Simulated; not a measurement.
CsCl (rock salt, Fm-3m) under volume change, PBEsol (plane waves, PAW), scaled uniformly.

| V (Å³/atom) | E − E(relaxed) (meV/atom) | P (GPa) | gap on the k-mesh (eV) |
|---|---|---|---|
| 37.338 | 18.5 | 1.78 | 5.07 |
| 38.569 | 7.7 | 1.07 | 5.01 |
| 39.800 | 1.8 | 0.48 | 4.95 |
| 41.031 | 0.0 | 0.00 | 4.90 |
| 42.262 | 1.6 | -0.40 | 4.83 |
| 43.493 | 6.0 | -0.74 | 4.76 |
| 44.724 | 12.8 | -1.01 | 4.70 |

### Question
What does a third-order Birch–Murnaghan fit give for V₀, B₀ and B′?

### Answer
V₀ = 41.02 Å³/atom, B₀ = 14.7 GPa, B′ = 5.3.

### Question
How does the gap respond to pressure near equilibrium?

### Answer
dE_g/d ln V ≈ -2.1 eV, so dE_g/dP = −(dE_g/d ln V)/B₀ ≈ 140 meV/GPa (for the gap sampled on this mesh).

The workflow started from a Materials Project entry (that database holds measured and hypothetical structures alike); the Crystallography Open Database files this formula in space group No. 225, but the cells were not matched. It is not the phase usual at ambient conditions (space group No. 221). Symmetry was held in the PBEsol relaxation; its stability against distortions is not shown here. Scalar-relativistic: spin–orbit coupling is off unless named, which matters more the heavier the elements.

Potentials: the later of the program's two PAW sets.
